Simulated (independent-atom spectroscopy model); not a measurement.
# Electron-excited X-ray lines of LiPr₂Ta₂Cl₂O₇

Material: LiPr₂Ta₂Cl₂O₇, density 6.817 g/cm³ (from a DFT-relaxed cell). Calculated thin-foil intensities (RBEB ionisation, xraylib yields and rates) for an ideal detector. Only a fixed set of main lines is modelled (Kα, Kβ; from Sc Lℓ, Lη, Lα, Lβ1-4,6,15, Lγ1-3; from Gd Mα and Mβ, which are rough), and Siegbahn partners within 80 eV are merged at their weighted mean. Lines under 0.5 % are left out.

Input settings:

```yaml
task: "edx"
elements: ["Li", "Pr", "Ta", "Cl", "O"]
counts: [1, 2, 2, 2, 7]
density: 6.817   # g/cm^3
beam_energy: 120.0   # keV
range_end: 40   # keV
```

Conditions: 120 keV beam, spectrum up to 40 keV.

| energy (keV) | assignment | relative intensity |
| --- | --- | --- |
| 0.525 | O Kα1,2 | 100.0 |
| 1.709 | Ta Mα1,2 | 94.6 |
| 1.766 | Ta Mβ | 29.6 |
| 2.622 | Cl Kα1,2 | 51.3 |
| 2.816 | Cl Kβ1,3 | 4.1 |
| 4.453 | Pr Lℓ | 1.9 |
| 4.929 | Pr Lη | 0.59 |
| 5.031 | Pr Lα1,2 | 48.7 |
| 5.489 | Pr Lβ1 | 21.4 |
| 5.497 | Pr Lβ4 | 3.2 |
| 5.593 | Pr Lβ3 | 4.9 |
| 5.851 | Pr Lβ2,15 | 8.0 |
| 6.327 | Pr Lγ1 | 3.6 |
| 6.610 | Pr Lγ2,3 | 1.9 |
| 7.173 | Ta Lℓ | 2.2 |
| 8.140 | Ta Lα1,2 | 47.5 |
| 8.428 | Ta Lη | 0.53 |
| 9.213 | Ta Lβ4 | 3.7 |
| 9.316 | Ta Lβ6 | 0.52 |
| 9.343 | Ta Lβ1 | 19.8 |
| 9.488 | Ta Lβ3 | 4.7 |
| 9.651 | Ta Lβ2,15 | 8.3 |
| 10.895 | Ta Lγ1 | 3.6 |
| 11.251 | Ta Lγ2,3 | 2.1 |
| 35.550 | Pr Kα2 | 2.0 |
| 36.026 | Pr Kα1 | 3.7 |

No peak is listed for Li: its lines are not excited, lie outside the range or fall under the cut.
